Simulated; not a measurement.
## RaCl2 in the MoSi2-type structure, explained

Computed with an electronic-structure code (plane waves, PAW, 600 eV cutoff): PBE, scalar-relativistic, no spin polarisation, Γ-centred 8×8×8 mesh, 0.05 eV Gaussian smearing; PAW files: the program's generated set soft_2.

The cell came from substitution into a structure type; whether the compound takes it is for experiment to say.

The relaxed structure (symmetry read at 0.01 Å). It takes space group I4/mmm (No. 139, tetragonal). The conventional cell has a = 4.293 Å, b = 4.293 Å, c = 9.878 Å, α = 90.00°, β = 90.00°, γ = 90.00°. Around Ra (site symmetry 4/mmm) lie 10 Cl at 3.37 to 3.42 Å. Cl (site symmetry 4mm) is surrounded by 5 Cl at 3.13 to 3.53 Å and 5 Ra at 3.37 to 3.42 Å. (Shells end 15 % past the nearest neighbour.)

Should it be a metal or an insulator?

Formal charges Ra²⁺, Cl⁻ balance and leave closed shells on every ion, so a band insulator is expected, and the gap is 3.32 eV.

How ionic is it?

Bader charges against formal ones: Ra +1.60 (+2), Cl −0.80 (−1). The cations give up 80 % of the formal charge; Bader charges stay under formal ones because the anions' density reaches into the cations' basins, though a share this high marks a strongly ionic bond.

How stiff is it, in energy terms?

B0·V0 = 30.5 GPa × 30.34 Å³ = 5.78 eV/atom sets the scale: near the minimum ΔE ≈ ½ B0 V0 x², with x = V/V0 − 1, and a pressure of 0.3 GPa squeezes the volume by about 1 %. At the ends of the curve: x = −5.5 % predicts 8.7 meV/atom and the run gives 9.7; x = +10.0 % predicts 28.9 meV/atom and the run gives 24.0. Compression costs more and expansion less than the parabola says, since the crystal stiffens as it shrinks; B0′ measures that.

All results together:

```
Volume                                                : 30.34 Å³/atom
Band gap                                              : 3.32 eV
Smallest direct gap                                   : 3.69 eV
Bader charges                                         : Ra 1.60; Cl -0.80 e
Formation energy from the elements (0 K, uncorrected) : -2.37 eV/atom
Bulk modulus (Birch–Murnaghan)                        : 31 GPa
Pressure derivative B0′                               : 4.8
Shear modulus (Hill)                                  : 9.3 GPa
Young's modulus                                       : 25 GPa
Poisson's ratio                                       : 0.36
Elastically stable                                    : yes
```

Semilocal functionals underestimate band gaps, commonly by a third or more. These numbers lack spin–orbit coupling.

Wall times with 3 atoms in the input, where recorded: PBE fixed-volume relaxation (7 runs), 21 to 33 s each; PBE single point, 33 s; PBE elastic-constant run, 3.7 min. They ran on 2 threads of Arm Neoverse V1. Launch command: `dft run input.yaml --threads 2 --pin off --max-ram 3072MiB --backend cpu --events-out ev --progress --plain --runs-dir out`. Each time covers all that its run computed. The hosts were shared with other jobs. The program was a development build.
